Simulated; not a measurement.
CaHCl:
```xyz
6
Lattice="3.7437 0.0000 0.0000 0.0000 3.7437 0.0000 0.0000 0.0000 7.7364" Properties=species:S:1:pos:R:3 pbc="T T T"
Cl     1.8718     0.0000     5.2341
Cl     0.0000     1.8718     2.5023
H      0.0000     0.0000     0.0000
H      1.8718     1.8718     0.0000
Ca     1.8718     0.0000     1.3353
Ca     0.0000     1.8718     6.4012
```

Relaxed with PBE. Special points in fractions of this cell's reciprocal vectors: Γ (0.000, 0.000, 0.000); X (0.000, 0.500, 0.000); M (0.500, 0.500, 0.000); Z (0.000, 0.000, 0.500); R (0.000, 0.500, 0.500); A (0.500, 0.500, 0.500).

Task: List the band energies nearest the valence-band maximum at these points for PBE (plane waves, PAW).

Result: In eV from the valence-band maximum; about four levels below and three above (degenerate sets whole), none deeper than 8.9 eV; points with the same levels are listed once.

| k | below | above |
|---|---|---|
| Γ | -1.62 -1.62 -1.50 -0.01 | 4.01 4.94 5.50 5.50 |
| X | -1.83 -1.83 -0.62 -0.62 | 4.58 4.58 5.61 5.61 |
| M | -2.11 -2.11 -1.05 -1.05 | 4.31 4.31 6.90 6.90 |
| Z | -1.61 -1.61 -0.60 0.00 | 3.90 4.50 5.50 5.50 |
| R | -1.83 -1.83 -0.93 -0.93 | 4.87 4.87 5.74 5.74 |
| A | -2.14 -2.14 -1.02 -1.02 | 4.92 4.92 6.17 6.17 |

Space group P4/nmm. The workflow started from an entry of the Crystallography Open Database (COD). Its standing as an ambient phase is unchecked. The cell was relaxed with PBE under the symmetry of its start; its stability against distortions is not shown here.

Potentials: the later of the program's two PAW sets.
